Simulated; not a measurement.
Input file for the program:

Input:
```yaml
crystal:
  lattice:
    - [-1.6015316051, 1.6015316051, 3.9079474776]
    - [1.6015316051, -1.6015316051, 3.9079474776]
    - [1.6015316051, 1.6015316051, -3.9079474776]
  atoms:
    - { symbol: Si, position: [0.3345440988, 0.3345440988, 0.0] }
    - { symbol: Si, position: [0.6654559012, 0.6654559012, 0.0] }
    - { symbol: W, position: [0.0, 0.0, 0.0] }
kpoints:
  mp_grid: { grid: [18, 18, 18] }
basis: { xc_grid: 2 }
hamiltonian:
  xc: pbesol
  pseudopotentials: { paw: { folder: ./paw }, kind: paw }
scf:
  occupations: { method: gaussian, width: 0.05 }
relax:
  f_tol: 0.002
  max_steps: 60
  cell: { stress_tol: 0.015 }
output: { eigenvalues: true }
```

Output (shortened):

```
Pseudopotential: Si, paw, valence charge 4
Pseudopotential: W, paw, valence charge 14
Functional definition: PBEsol
Crystal: 3 atoms, lattice volume = 40.094 Å³
Basis set: ecut = 420 eV, 769 PW (Γ), exchange–correlation on 64×64×64 points (8 copies of the dense FFT grid, shifted against one another)
Bands: 15, of which v1, the nominal top of the filled ones, is band 11 counted from 1 (10 counted from 0)
Symmetry: 16 space group operations
Space group: I4/mmm (ITA 139), of the structure as read, at distance tolerance 3.4e-5 Å
k-points: 480 of 5832
SCF iter   1: F=—  HF=-11502.241947 eV  |F-HF|=—  |Δ(HF+E_count)|=         —  Δρ=4.97e-2  dr2=9.79e-1  ethr=3.10e-3  ⟨swp⟩=6.0  Hψ=44948  notcnv=0
preconditioner: auto → Kerker (q_TF=auto, 2.469 Å⁻¹)
SCF iter   2: F=—  HF=-11501.993597 eV  |F-HF|=—  |Δ(HF+E_count)|=   2.48e-1  Δρ=2.65e-2  dr2=2.16e-1  ethr=3.10e-3  ⟨swp⟩=2.2  Hψ=13406  notcnv=0  defer=6
preconditioner: auto → none
SCF iter   3: F=—  HF=-11501.912902 eV  |F-HF|=—  |Δ(HF+E_count)|=   8.07e-2  Δρ=3.49e-3  dr2=6.22e-3  ethr=9.83e-4  ⟨swp⟩=2.9  Hψ=13680  notcnv=0  defer=17
SCF iter   4: F=—  HF=-11501.911709 eV  |F-HF|=—  |Δ(HF+E_count)|=   1.19e-3  Δρ=6.40e-4  dr2=2.74e-4  ethr=2.83e-5  ⟨swp⟩=2.0  Hψ=10135  notcnv=0  defer=18
SCF iter   5: F=—  HF=-11501.911651 eV  |F-HF|=—  |Δ(HF+E_count)|=   5.74e-5  Δρ=1.77e-4  dr2=1.92e-5  ethr=1.25e-6  ⟨swp⟩=2.0  Hψ=10404  notcnv=0  defer=18
SCF iter   6: F=—  HF=-11501.911656 eV  |F-HF|=—  |Δ(HF+E_count)|=   4.53e-6  Δρ=3.71e-5  dr2=5.53e-7  ethr=8.74e-8  ⟨swp⟩=2.0  Hψ=9938  notcnv=0  defer=18
SCF iter   7: F=-11501.911656 eV  HF=-11501.911656 eV  |F-HF|=2.56e-10  |Δ(HF+E_count)|=   1.09e-7  Δρ=4.04e-6  dr2=5.25e-9  ethr=4.55e-10  ⟨swp⟩=5.3  Hψ=31675  notcnv=0
SCF 1 converged in 7 iterations: F = -11501.911656 eV  dr2 = 5.25e-9
relax step   1: F+E_penalty+E_count = -11501.91165585 eV  Δ(F+E_penalty+E_count) = +0.000e0 eV  max|allowed force component| = 3.643e-3 eV/Å  Δτ_max = 0.0000 Å  P = -0.003 GPa  Ω = 40.094 Å³  (7 SCF iters, dr2 threshold 1.00e-7 eV, accepted)
Crystal: 3 atoms, lattice volume = 40.092 Å³
iter 1 solved again at ethr=5.28e-10 eV; its pass at ethr=3.10e-3 eV (dr2=1.16e-7 eV) is discarded
SCF iter   1: F=—  HF=-11501.911652 eV  |F-HF|=—  |Δ(HF+E_count)|=         —  Δρ=2.51e-5  dr2=1.85e-7  ethr=5.28e-10  ⟨swp⟩=2.4  Hψ=45194  notcnv=0
preconditioner: auto → none
SCF iter   2: F=—  HF=-11501.911658 eV  |F-HF|=—  |Δ(HF+E_count)|=   5.56e-6  Δρ=8.98e-6  dr2=2.10e-8  ethr=5.28e-10  ⟨swp⟩=2.9  Hψ=12950  notcnv=0
iter 3 did not close the SCF: its close was put off for the readings that it lacked (scf_convergence_deferred on its scf_iter line)
SCF iter   3: F=-11501.911658 eV  HF=-11501.911658 eV  |F-HF|=2.11e-10  |Δ(HF+E_count)|=   6.60e-9  Δρ=1.21e-6  dr2=4.74e-10  ethr=9.53e-11  ⟨swp⟩=2.8  Hψ=12588  notcnv=0
iter 4 did not close the SCF: its close was put off for the readings that it lacked (scf_convergence_deferred on its scf_iter line)
SCF iter   4: F=-11501.911658 eV  HF=-11501.911658 eV  |F-HF|=1.27e-11  |Δ(HF+E_count)|=  7.82e-11  Δρ=4.34e-7  dr2=2.86e-11  ethr=2.15e-12  ⟨swp⟩=2.0  Hψ=10189  notcnv=0
iter 5 did not close the SCF: its close was put off for the readings that it lacked (scf_convergence_deferred on its scf_iter line)
SCF iter   5: F=-11501.911658 eV  HF=-11501.911658 eV  |F-HF|=1.82e-12  |Δ(HF+E_count)|=  1.64e-11  Δρ=5.92e-8  dr2=6.89e-13  ethr=1.00e-12  ⟨swp⟩=1.0  Hψ=7200  notcnv=0
SCF iter   6: F=-11501.911658 eV  HF=-11501.911658 eV  |F-HF|=1.82e-12  |Δ(HF+E_count)|=  1.82e-12  Δρ=6.92e-9  dr2=9.77e-15  ethr=1.00e-12  ⟨swp⟩=1.0  Hψ=16320  notcnv=0
SCF 2 converged in 6 iterations: F = -11501.911658 eV  dr2 = 9.77e-15
relax step   2: F+E_penalty+E_count = -11501.91165752 eV  Δ(F+E_penalty+E_count) = -1.675e-6 eV  max|allowed force component| = 4.276e-4 eV/Å  Δτ_max = 0.0001 Å  P = +0.003 GPa  Ω = 40.092 Å³  energy of the carried Pulay correction = +5.800e-7 eV  (6 SCF …
Crystal: 3 atoms, lattice volume = 40.092 Å³
iter 1 solved again at ethr=9.82e-11 eV; its pass at ethr=3.10e-3 eV (dr2=2.16e-8 eV) is discarded
SCF iter   1: F=—  HF=-11501.911652 eV  |F-HF|=—  |Δ(HF+E_count)|=         —  Δρ=7.92e-6  dr2=3.27e-8  ethr=9.82e-11  ⟨swp⟩=2.2  Hψ=45014  notcnv=0
preconditioner: auto → none
SCF iter   2: F=—  HF=-11501.911658 eV  |F-HF|=—  |Δ(HF+E_count)|=   5.62e-6  Δρ=2.30e-6  dr2=1.69e-9  ethr=9.82e-11  ⟨swp⟩=2.0  Hψ=10474  notcnv=0
iter 3 did not close the SCF: its close was put off for the readings that it lacked (scf_convergence_deferred on its scf_iter line)
SCF iter   3: F=-11501.911658 eV  HF=-11501.911658 eV  |F-HF|=4.37e-11  |Δ(HF+E_count)|=  6.33e-10  Δρ=6.07e-7  dr2=1.04e-10  ethr=7.67e-12  ⟨swp⟩=2.7  Hψ=10997  notcnv=0
iter 4 did not close the SCF: its close was put off for the readings that it lacked (scf_convergence_deferred on its scf_iter line)
SCF iter   4: F=-11501.911658 eV  HF=-11501.911658 eV  |F-HF|=0.00e0  |Δ(HF+E_count)|=  2.00e-11  Δρ=1.12e-7  dr2=1.68e-12  ethr=1.00e-12  ⟨swp⟩=1.2  Hψ=7955  notcnv=0
iter 5 did not close the SCF: its close was put off for the readings that it lacked (scf_convergence_deferred on its scf_iter line)
SCF iter   5: F=-11501.911658 eV  HF=-11501.911658 eV  |F-HF|=0.00e0  |Δ(HF+E_count)|=  5.46e-12  Δρ=9.16e-9  dr2=2.03e-14  ethr=1.00e-12  ⟨swp⟩=1.0  Hψ=7200  notcnv=0
iter 6 did not close the SCF: its close was put off for the readings that it lacked (scf_convergence_deferred on its scf_iter line)
SCF iter   6: F=-11501.911658 eV  HF=-11501.911658 eV  |F-HF|=1.82e-12  |Δ(HF+E_count)|=  3.64e-12  Δρ=2.44e-9  dr2=2.09e-15  ethr=1.00e-12  ⟨swp⟩=1.0  Hψ=7200  notcnv=0
SCF iter   7: F=-11501.911658 eV  HF=-11501.911658 eV  |F-HF|=3.64e-12  |Δ(HF+E_count)|=    0.00e0  Δρ=3.82e-10  dr2=9.34e-17  ethr=1.00e-12  ⟨swp⟩=1.0  Hψ=16320  notcnv=0
SCF 3 converged in 7 iterations: F = -11501.911658 eV  dr2 = 9.34e-17
relax step   3: F+E_penalty+E_count = -11501.91165755 eV  Δ(F+E_penalty+E_count) = -2.918e-8 eV  max|allowed force component| = 5.207e-4 eV/Å  Δτ_max = 0.0000 Å  P = +0.000 GPa  Ω = 40.092 Å³  energy of the carried Pulay correction = +3.894e-7 eV  (7 SCF …
Crystal: 3 atoms, lattice volume = 40.092 Å³
iter 1 solved again at ethr=1.28e-8 eV; its pass at ethr=3.10e-3 eV (dr2=2.81e-6 eV) is discarded
SCF iter   1: F=—  HF=-11501.911652 eV  |F-HF|=—  |Δ(HF+E_count)|=         —  Δρ=3.91e-7  dr2=3.79e-11  ethr=1.28e-8  ⟨swp⟩=3.0  Hψ=64772  notcnv=0
preconditioner: auto → none
SCF iter   2: F=—  HF=-11501.911657 eV  |F-HF|=—  |Δ(HF+E_count)|=   4.41e-6  Δρ=2.02e-7  dr2=1.93e-11  ethr=1.00e-12  ⟨swp⟩=2.8  Hψ=13661  notcnv=0
SCF iter   3: F=—  HF=-11501.911657 eV  |F-HF|=—  |Δ(HF+E_count)|=  1.82e-12  Δρ=1.28e-7  dr2=5.66e-12  ethr=1.00e-12  ⟨swp⟩=1.0  Hψ=7200  notcnv=0
iter 4 did not close the SCF: its close was put off for the readings that it lacked (scf_convergence_deferred on its scf_iter line)
SCF iter   4: F=-11501.911657 eV  HF=-11501.911657 eV  |F-HF|=0.00e0  |Δ(HF+E_count)|=    0.00e0  Δρ=1.87e-8  dr2=4.62e-14  ethr=1.00e-12  ⟨swp⟩=1.0  Hψ=7200  notcnv=0
iter 5 did not close the SCF: its close was put off for the readings that it lacked (scf_convergence_deferred on its scf_iter line)
SCF iter   5: F=-11501.911657 eV  HF=-11501.911657 eV  |F-HF|=5.46e-12  |Δ(HF+E_count)|=  1.82e-12  Δρ=6.02e-9  dr2=2.00e-14  ethr=1.00e-12  ⟨swp⟩=1.0  Hψ=7200  notcnv=0
iter 6 did not close the SCF: its close was put off for the readings that it lacked (scf_convergence_deferred on its scf_iter line)
SCF iter   6: F=-11501.911657 eV  HF=-11501.911657 eV  |F-HF|=3.64e-12  |Δ(HF+E_count)|=  1.82e-12  Δρ=4.68e-9  dr2=9.74e-15  ethr=1.00e-12  ⟨swp⟩=1.0  Hψ=7200  notcnv=0
iter 7 did not close the SCF: its close was put off for the readings that it lacked (scf_convergence_deferred on its scf_iter line)
SCF iter   7: F=-11501.911657 eV  HF=-11501.911657 eV  |F-HF|=1.82e-12  |Δ(HF+E_count)|=  7.28e-12  Δρ=2.68e-9  dr2=2.71e-15  ethr=1.00e-12  ⟨swp⟩=1.0  Hψ=7200  notcnv=0
SCF iter   8: F=-11501.911657 eV  HF=-11501.911657 eV  |F-HF|=0.00e0  |Δ(HF+E_count)|=  3.64e-12  Δρ=1.27e-9  dr2=5.35e-16  ethr=1.00e-12  ⟨swp⟩=1.8  Hψ=16963  notcnv=0
SCF 4 converged in 8 iterations: F = -11501.911657 eV  dr2 = 5.35e-16
relax step   4: F+E_penalty+E_count = -11501.91165687 eV  Δ(F+E_penalty+E_count) = +6.807e-7 eV  max|allowed force component| = 5.212e-4 eV/Å  Δτ_max = 0.0000 Å  P = +0.000 GPa  Ω = 40.092 Å³  stress off target by 2.72e-3 GPa  SCF on the basis re-selected at …
basis re-selected at this cell: Δ(F+E_penalty+E_count) = +6.807e-7 eV, ΔP = +0.000 GPa vs the last step
the relaxation is at rest under the 16 symmetry operations that the run kept from its start: a minimum is not shown …
SCF converged after 8 iterations
Stability not checked: this state was not tested for a lower state beside it, because too few of the mixer's solves of this state at the end of the SCF gave a …
Free energy (F): -11501.911657 eV
Harris-Foulkes:  -11501.911657 eV  (|F-HF|=0.00e0)
Internal energy: -11501.911502 eV  (E = F + TS)
E sigma→0 (E₀):  -11501.911580 eV
Entropy (-TS):   -0.000154 eV (-0.051 meV/atom)
Fermi energy:    16.725513 eV
--- Per-component energies (eV) ---
  E_band       = -80.925888
  E_kinetic    = 513.730586
  E_local      = -881.686400  (includes V_loc(G=0)·N_el)
  E_nonlocal   = 21.226231
  E_hartree    = 383.385672
  E_xc         = -382.862521
  E_vxc        = -333.536409  (∫ρ·V_xc dr)
  E_paw        = -9446.680597  (= ΣΔE_a)
  E_vpaw       = -167.431450  (= ΣTr[D̂ρ^β])
  E_aug_tail   = 0.000209  (compensation charges beyond the density's cutoff)
  E_ewald      = -1709.309662
  E_core_change = 0.284979  (= ΣΔE_core)
  E_smearing   = -0.000154  (= −TS)
  E_closure    = 0.000000  (closes the sum)
  Σ components = -11501.911657   (vs F -11501.911657, Δ=0.00e0)
  [band-id]    e_kinetic+e_local+e_nonlocal+2·e_hartree+e_vxc+e_vpaw+e_augmentation_tail = -80.925889   (vs E_band -80.925888, Δ=-5.60e-7)
--- Forces (eV/Å), atoms counted from 1 ---
  atom   1  Si     0.00000000     0.00000000    -0.00052115
  atom   2  Si     0.00000000     0.00000000     0.00052115
  atom   3  W      0.00000000     0.00000000     0.00000000
  max |Σ_I F_I| component: 1.11e-16 eV/Å
--- Stress (GPa, compression-positive) ---
        0.001478       0.000000       0.000000
        0.000000       0.001478       0.000000
        0.000000       0.000000      -0.002716
  P = ⅓ Tr σ = 0.0001 GPa (0.001 kbar)
--- Band table (eV; the first three rows and the last of 480) ---
  k-point 0: bands = ["-57.0343", "-21.3155", "-21.2818", "-21.2818", "2.5739", "9.7986", "12.9873", "13.3192", "13.8542", "13.8542", "17.3459", "19.5381", "19.5967", "19.8491", "19.8491"]
  k-point 1: bands = ["-57.0339", "-21.3142", "-21.2886", "-21.2878", "2.6753", "9.8918", "12.6201", "13.3436", "13.5870", "14.2387", "16.8281", "19.3836", "19.9141", "19.9244", "19.9494"]
  k-point 2: bands = ["-57.0325", "-21.3104", "-21.3079", "-21.3048", "2.9750", "10.1558", "12.0889", "12.9518", "13.4203", "14.7568", "15.7086", "19.1732", "20.1225", "20.1638", "20.5583"]
  k-point 479: bands = ["-57.0342", "-21.3337", "-21.2832", "-21.2832", "4.8634", "5.6380", "12.7974", "14.1004", "15.8997", "15.8997", "16.2037", "16.2037", "17.5243", "21.2346", "21.6886"]
--- Relaxed structure (3 steps of the walk, 3 accepted, 1 SCFs on fresh bases) ---
  F+E_penalty+E_count = -11501.91165687 eV   max|allowed force component| = 5.212e-4 eV/Å   (the final SCF, on the basis selected at the relaxed cell)
  cell:  # Å, volume = 40.0924 Å³
    - [-1.6014301453958155, 1.6014301453958155, 3.908281021304585]
    - [1.6014301453958155, -1.6014301453958155, 3.908281021304585]
    - [1.6014301453958155, 1.6014301453958155, -3.908281021304585]
  atoms:
    - { symbol: Si, position: [0.33452598490260715, 0.33452598490260715, 0.0] }
    - { symbol: Si, position: [0.6654740150973928, 0.6654740150973928, 0.0] }
    - { symbol: W, position: [0.0, 0.0, 0.0] }
```

Cost: about 60 core-seconds (a rough figure) on shared cores.

Symmetry was held in the PBEsol relaxation. The run is not spin-polarised. Scalar-relativistic: spin–orbit coupling is off unless named, which matters more the heavier the elements.

Potentials: the earlier of the program's two PAW sets. The files were generated under PBE; for other functionals the program regenerates the frozen cores, and for LDA and PBEsol the local potential too.

The program is a plane-wave DFT code.
